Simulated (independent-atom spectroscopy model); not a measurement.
Model calculation of the angle-resolved photoelectron peak ratio of a uniform film on a substrate, with effective attenuation lengths from TPP-2M inelastic mean free paths (nominal band gaps) corrected for elastic scattering by the single-scattering albedo, Dirac-Hartree-Slater cross sections, magic-angle geometry in the dipole approximation. Angles are from the surface normal. Film CeO₂ (6.6 g/cm³) on InP (4.81 g/cm³), photon energy 1486.7 eV, peaks Ce 3d5/2 (film) and In 3d5/2 (substrate).

Attenuation lengths: 0.989 nm for the film peak in the film, 1.53 nm for the substrate peak in the film and 1.98 nm in the substrate.

Q: The model is R = R∞·[1 − exp(−d/(L_f cos θ))]/exp(−d/(L_s cos θ)), with L_f and L_s the lengths of the film and substrate peaks in the film, and R∞ = 1.320 the ratio of the two bulk signals. How thick is the film?

```
emission angle (°)  film/substrate ratio
                 0                  2.03
                10                  2.07
                20                  2.21
                30                  2.46
                40                  2.92
                45                  3.28
                50                  3.80
                55                  4.56
```

A: d = 1.2 nm. At normal emission 1 − exp(−d/L_f) = 0.703 and exp(−d/L_s) = 0.456, which gives R ≈ 2.03.
